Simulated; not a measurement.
CuCl (zinc blende, F-43m) under volume change, LDA (plane waves, PAW), scaled uniformly.

```csv
V (Å³/atom),E − E(relaxed) (meV/atom),P (GPa),gap on the k-mesh (eV)
16.066,40.1,8.89,0.87
16.596,16.7,5.38,0.78
17.125,3.9,2.44,0.70
17.655,0.0,0.00,0.63
18.184,3.5,-2.04,0.56
18.714,13.1,-3.74,0.50
19.244,27.9,-5.15,0.45
```

Q: What does a third-order Birch–Murnaghan fit give for V₀, B₀ and B′?

A: V₀ = 17.65 Å³/atom, B₀ = 74.3 GPa, B′ = 5.0.

Q: How does the gap respond to pressure near equilibrium?

A: dE_g/d ln V ≈ -2.3 eV, so dE_g/dP = −(dE_g/d ln V)/B₀ ≈ 31 meV/GPa (for the gap sampled on this mesh).

The LDA relaxation kept the symmetry of its start; phonons on a q-mesh show no instability. The run is not spin-polarised.

Potentials: the later of the program's two PAW sets.
